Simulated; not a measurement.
## Cost of a DFT run on Li5GeP3

```yaml
crystal:
  lattice:
    - [6.507137, -2.930571, 0.0]
    - [6.507137, 2.930571, 0.0]
    - [-2.65239, 0.0, 7.907124]
  atoms:
    - { symbol: Li, position: [0.4152, 0.919567, 0.586782] }
    - { symbol: Li, position: [0.41288, 0.916854, 0.077951] }
    - { symbol: Li, position: [0.080433, 0.5848, 0.913218] }
    - { symbol: Li, position: [0.083146, 0.58712, 0.422049] }
    - { symbol: Li, position: [0.916854, 0.41288, 0.577951] }
    - { symbol: Li, position: [0.745706, 0.254294, 0.25] }
    - { symbol: Li, position: [0.919567, 0.4152, 0.086782] }
    - { symbol: Li, position: [0.58712, 0.083146, 0.922049] }
    - { symbol: Li, position: [0.254294, 0.745706, 0.75] }
    - { symbol: Li, position: [0.5848, 0.080433, 0.413218] }
    - { symbol: Ge, position: [0.766898, 0.233102, 0.75] }
    - { symbol: Ge, position: [0.233102, 0.766898, 0.25] }
    - { symbol: P, position: [0.861357, 0.82109, 0.173455] }
    - { symbol: P, position: [0.138643, 0.17891, 0.826545] }
    - { symbol: P, position: [0.82109, 0.861357, 0.673455] }
    - { symbol: P, position: [0.5, 0.5, 0.5] }
    - { symbol: P, position: [0.17891, 0.138643, 0.326545] }
    - { symbol: P, position: [0.5, 0.5, 0.0] }
kpoints:
  mp_grid: { grid: [6, 6, 4] }
scf:
  occupations: { method: fermi_dirac, width: 0.05 }
hamiltonian:
  xc: r2scan
  pseudopotentials: { kind: paw }
output:
  forces: true
  stress: true
  populations: true
  efg:
    quadrupole_moments_barn: { Li: -0.0401, Ge: -0.196 }
    contact_densities: true
```

```sh
dft run input.yaml --threads 1 --pin off --max-ram 2560MiB --backend cpu --events-out ev --progress --plain --runs-dir out
```

It runs on 1 thread of Arm Neoverse V2 (aarch64; 8 cores open to the job, memory cap 2.5 GiB, no GPU), a shared host with a load of 0.5 a core.

Question: How much time and memory should be set aside?

Answer: About 2.2 min of wall time (2.2 min of CPU time) and 1.7 GiB. The run holds 88 valence electrons in 62 bands, about 7629 plane waves a k-point and 47 irreducible k-points, and took 8 SCF iterations. Times on a shared host vary by tens of per cent.
